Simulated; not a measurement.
Screening note. The energy that a pulse needs to warm a small volume, and the thermal time constant, scale with heat capacity per volume.

AlN serves as the reference. A cube of 10 nm edge is warmed by 100 K from 300 K, with the heat capacity held at its 300 K value. All rows have a gap.

Levels of theory: C_V, highest phonon, zero-point energy, vibrational entropy: LDA, harmonic phonons over the whole zone; volume per atom: LDA, relaxed cell.

Runs started from generated or typed cells of the structure named: AlN; SiS2; SiSe2. No claim is made that these are known or stable phases: MoSeS (P-6m2, hP6). Spin–orbit coupling is left out unless named. LDA has no dispersion term, so the spacing of layers, chains or molecules in MoSeS (P-6m2, hP6), SiS2, SiSe2 can be off by several percent.

```
crystal                    C_V at 300 K (J/(K·mol of atoms))  V (Å³/atom)  highest phonon (cm⁻¹)  zero-point energy (meV/atom)  vibrational entropy at 300 K (J/(K·mol of atoms))
-------------------------  ---------------------------------  -----------  ---------------------  ----------------------------  -------------------------------------------------
MoSeS (P-6m2, hP6)                                      21.8        18.15                    464                            47                                               24.7
BaZrS3 (Pnma)                                           23.2        23.68                    427                            33                                               34.5
AlN (wurtzite), reference                               15.0        10.21                    916                            98                                               10.2
SiS2 (Ibam)                                             20.3        22.82                    630                            55                                               26.2
SiSe2 (Ibam)                                            22.1        25.96                    518                            39                                               34.9
Li2Se (anti-fluorite)                                   21.5        16.67                    473                            49                                               24.5
```

Working rules: share of the Dulong–Petit value = C_V/24.94; C per volume = C_V/(0.6022 V); energy = C per volume × edge³ × ΔT, with 1 nm³ = 10⁻²¹ cm³.

Work out share of 3R, heat capacity per volume and energy for SiSe2.


- share of 3R: 100 × 22.1/24.94 = 89 %
- heat capacity per volume: 22.1/(0.6022 × 25.96) = 1.414 J/(K·cm³)
- energy: 1.414 × 10³ × 100 × 10⁻⁶ = 0.14 fJ

Which order results for heat capacity per volume (lowest first)?

The same steps for every row:

```
crystal                    share of 3R (%)  C per volume (J/(K·cm³))  energy (fJ)
-------------------------  ---------------  ------------------------  -----------
MoSeS (P-6m2, hP6)                      87                     1.995         0.20
BaZrS3 (Pnma)                           93                     1.627         0.16
AlN (wurtzite), reference               60                     2.440         0.24
SiS2 (Ibam)                             81                     1.477         0.15
SiSe2 (Ibam)                            89                     1.414         0.14
Li2Se (anti-fluorite)                   86                     2.142         0.21
```

In order of heat capacity per volume, lowest first: SiSe2 (1.414 ± 0.076) ≈ SiS2 (1.477 ± 0.080), BaZrS3 (1.627 ± 0.088), MoSeS (P-6m2, hP6) (1.995 ± 0.11) ≈ Li2Se (2.142 ± 0.12), AlN (2.440 ± 0.13). The ± follows from allowances picked for this note (C_V 2 %, volume per atom 4 %, 3 % for the model), carried to first order and added in quadrature; ≈ joins neighbours closer than their two ± added in quadrature. On this figure 5 of 5 candidates do clearly better than the reference.

How does share of 3R vary with zero-point energy across these crystals?

Share of 3R falls with zero-point energy in these rows (rank correlation −1.00 over 6 rows). The usual reason: stiff, high-frequency modes are frozen out at room temperature.

Constant-volume harmonic values; C_P is higher, by little in stiff crystals and by several percent in soft ones. Where several phases of a formula are at hand, those over 0.1 eV/atom above the lowest were not drawn (by r²SCAN where it compared them, else by the largest value; a layered or molecular lowest phase counts only with a dispersion term); other phases could lie lower still. Values belong to the structures named, which need not be the stable ones; other polymorphs differ. Rows were sampled with a lean to familiar crystals, related or not, whatever their agreement with measurement; tables with many equal figures were not kept. Limits of the draw: crystals with a gap; no unfamiliar magnets, and cubic perovskites only if shown or known to be stable. As a rule kept out of such tables: 4f compounds, open-shell compounds run without a Hubbard term, cells found unstable in the tests at hand, cells close to a higher symmetry, and runs set to a pressure or over 12 % in volume from the crystal's fullest run.
